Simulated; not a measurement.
PtW (rock salt, Fm-3m), a = b = c = 5.202 Å, α = β = γ = 90.00°; the cell used has 2 atoms.

Relaxed with PBEsol.

Problem. Which orbitals make up the states near the Fermi level at the PBEsol level (PAW)?

Solution. Within 0.5 eV of the Fermi level: W 5d 71 %, Pt 5d 18 %, outside the projected shells 5 %. Projections are on Löwdin-orthogonalised atomic valence shells; empty p or d shells of many metals are not among them.

Problem. Tabulate the density of states.

Solution. States/eV per cell of 2 atoms, in 0.25 eV bins, energy from the Fermi level.

```tsv
E (eV)	total	Pt 5d	W 5d	W 6s
-7.85	0.28	0.02	0.01	0.13
-7.60	0.33	0.03	0.02	0.14
-7.35	0.40	0.05	0.03	0.15
-7.10	0.48	0.07	0.05	0.17
-6.85	0.77	0.23	0.14	0.19
-6.60	1.35	0.57	0.33	0.22
-6.35	1.92	0.93	0.49	0.23
-6.10	3.02	1.68	0.79	0.25
-5.85	4.07	2.51	0.99	0.23
-5.60	3.74	2.51	1.02	0.12
-5.35	3.73	2.38	1.03	0.18
-5.10	4.24	2.65	1.20	0.08
-4.85	3.58	2.46	0.88	0.03
-4.60	3.31	2.61	0.52	0.02
-4.35	3.14	2.57	0.39	0.02
-4.10	1.83	1.36	0.36	0.02
-3.85	2.40	1.73	0.46	0.03
-3.60	3.04	2.36	0.48	0.03
-3.35	3.61	2.98	0.42	0.05
-3.10	1.85	1.59	0.16	0.04
-2.85	0.43	0.16	0.18	0.04
-2.60	1.09	0.31	0.53	0.13
-2.35	1.11	0.26	0.58	0.15
-2.10	0.95	0.23	0.47	0.14
-1.85	1.02	0.21	0.57	0.13
-1.60	1.16	0.20	0.69	0.11
-1.35	1.37	0.22	0.87	0.07
-1.10	1.38	0.24	0.91	0.04
-0.85	1.30	0.23	0.89	0.01
-0.60	1.58	0.31	1.06	0.01
-0.35	2.38	0.51	1.54	0.02
-0.10	2.52	0.50	1.73	0.02
0.15	2.82	0.48	2.06	0.03
0.40	2.35	0.34	1.83	0.02
0.65	3.84	0.46	3.16	0.07
0.90	3.67	0.53	2.85	0.14
1.15	2.73	0.53	1.94	0.12
1.40	2.53	0.54	1.66	0.15
1.65	2.41	0.52	1.46	0.18
1.90	1.17	0.14	0.60	0.17
2.15	0.95	0.12	0.45	0.16
2.40	0.96	0.12	0.41	0.18
2.65	0.93	0.11	0.36	0.16
2.90	0.91	0.10	0.32	0.13
3.15	0.81	0.10	0.27	0.11
3.40	0.75	0.09	0.23	0.10
3.65	0.71	0.08	0.21	0.08
3.90	0.63	0.07	0.18	0.07
4.15	0.46	0.04	0.10	0.06
4.40	0.34	0.01	0.04	0.06
4.65	0.32	0.01	0.04	0.05
```

The start of the workflow was typed in or built on a structure type; neither database checked (COD, Materials Project) lists it. Whether it is the stable phase at ambient conditions was not checked. Symmetry was held in the PBEsol relaxation; of distortions, only those at the zone centre were tested. No spin polarisation was allowed. Its formation energy is positive at this level, so the cell may be metastable or incomplete. Spin–orbit coupling is left out wherever it is not named.

Potentials: the earlier of the program's two PAW sets. The files were generated under PBE; for other functionals the program regenerates the frozen cores, and for LDA and PBEsol the local potential too.
